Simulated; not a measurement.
Relaxed-ion elastic tensor of EuS (rock salt, Fm-3m) in GPa (Voigt order), PBE (plane waves, PAW); density 6.11 g/cm³, 25.03 Å³ per atom.

```
 134  10.5  10.5   0.0   0.0   0.0
10.5   134  10.5   0.0   0.0   0.0
10.5  10.5   134   0.0   0.0   0.0
 0.0   0.0   0.0  29.0   0.0   0.0
 0.0   0.0   0.0   0.0  29.0   0.0
 0.0   0.0   0.0   0.0   0.0  29.0
```

Task: Is the crystal mechanically stable?

Result: Yes: the smallest eigenvalue of C is 29.0 GPa.

Task: Work out the Voigt, Reuss and Hill averages.

Result: K_V = 51.8, K_R = 51.8, K_H = 51.8; G_V = 42.2, G_R = 36.9, G_H = 39.5 GPa.

Task: Give Young's modulus, Poisson's ratio, Pugh's ratio and the universal anisotropy index.

Result: E = 9KG/(3K + G) = 94.6 GPa; ν = 0.20; K/G = 1.31 (brittle by the Pugh limit of 1.75); A_U = 5G_V/G_R + K_V/K_R − 6 = 0.72.

Task: Estimate the sound speeds and the Debye temperature.

Result: v_l = √((K + 4G/3)/ρ) = 4140 m/s, v_t = √(G/ρ) = 2550 m/s, mean 2810 m/s; Θ = (h/k)(3n/4πV)^(1/3) v_m = 286 K.

The PBE relaxation kept the symmetry of its start. Magnetic state: ferromagnetic, chosen from 3 collinear starts compared on coarse meshes (ties went to the first, and starts can fall back to one state), not a proven ground state. The 4f shell is in the valence, and the state reached may lie above the lowest one. No Hubbard U is applied. As this level gives no gap, shear constants depend on the k-mesh and smearing (Fermi–Dirac, 0.1 eV here). Spin–orbit coupling is left out wherever it is not named.

Potentials: the later of the program's two PAW sets.
